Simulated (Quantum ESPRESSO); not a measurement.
```
MoSe2
1.0
    3.28155     0.00000     0.00000
   -1.64078     2.84191     0.00000
    0.00000     0.00000    29.20000
Se Mo
4 2
Cartesian
  0.00000   1.89461  -4.85878
  0.00000   1.89461  -1.50859
  1.64078   0.94730   1.50859
  1.64078   0.94730   4.85878
  1.64078   0.94730  -3.18352
  0.00000   1.89461   3.18352
```

Two neighbouring layers were cut from Materials Project entry mp-1634 and relaxed with PBE+D3(BJ) in a cell 29.2 Å high, with the Coulomb interaction truncated along z.

Question: What does norm-conserving PBE (stringent potentials; Quantum ESPRESSO, 104 Ry, without SOC) give for the electronic structure near the Fermi level?

Answer: The PBE gap is indirect, 1.11 eV, from Γ to 50 % of the way from K to Γ; the smallest direct gap is 1.51 eV. The valence-band maximum lies 5.02 eV below the vacuum level. Spin-orbit splittings are left out.
